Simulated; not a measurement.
## B2C as a free-standing sheet: computed properties

B2C:
```xyz
6
Lattice="3.9330 0.0000 0.0000 0.0000 3.9330 0.0000 0.0000 0.0000 28.0000" Properties=species:S:1:pos:R:3 pbc="T T F"
C      0.0000     0.0000    14.0000
C      1.9665     1.9665    14.0000
B      0.6080     2.5745    14.5356
B      3.3250     1.3585    14.5356
B      2.5745     3.3250    13.4644
B      1.3585     0.6080    13.4644
```
Free-standing layer in the xy plane with vacuum along z and no interaction between images.

Method: plane-wave PAW PBE. Lattice and atoms are relaxed at this level; other levels are named.

### Structure

- In-plane lattice: a = 3.933 Å
- Distance between the outermost nuclei: 1.07 Å

### Electronic structure

Band gap: 1.42 eV (indirect)
Valence-band maximum: on the Γ–X line, 91 % of the way from Γ
Conduction-band minimum: at Γ
Ionisation potential (Kohn–Sham): 4.99 eV
Electron affinity (Kohn–Sham): 3.57 eV
Electron effective mass, in the valley at Γ: 0.94 mₑ
Hole effective mass, in the valley on the Γ–X line, 91 % of the way from Γ: 0.86 along x, 0.33 along y (mₑ); X is here (0, ½, 0), so the Γ–X line runs along y

Space group P-42_1m (buckled pentagonal (penta-graphene)-type). The layer was typed in or built on a layer type; whether it exists free-standing was not checked. The PBE relaxation kept the symmetry of its start; whether a distortion lowers the energy is not shown.

Potentials: the later of the program's two PAW sets.
